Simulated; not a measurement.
YN (rock salt, space group No. 225) at seven volumes, plane-wave PAW PBE, scaled uniformly. One row is withheld.

```tsv
V (Å³/atom)	P (GPa)
13.432	18.34
13.875	?
14.317	5.18
14.760	0.00
15.203	-4.43
15.646	-8.21
16.089	-11.44
```

### Question
Fit the shown pressures and predict the withheld one.

### Answer
P = (3/2)B₀(x^(7/2) − x^(5/2))[1 + (3/4)(B′ − 4)(x − 1)] with x = (V₀/V)^(2/3). Least squares on the six rows gives V₀ = 14.760 Å³/atom, B₀ = 159 GPa, B′ = 4.24. At V = 13.875, x = 1.0421 and P = 11.21 GPa. The run itself gave 11.24 GPa.

Space group Fm-3m (rock salt). Symmetry was held in the PBE relaxation. No spin polarisation was allowed.

Potentials: the later of the program's two PAW sets.
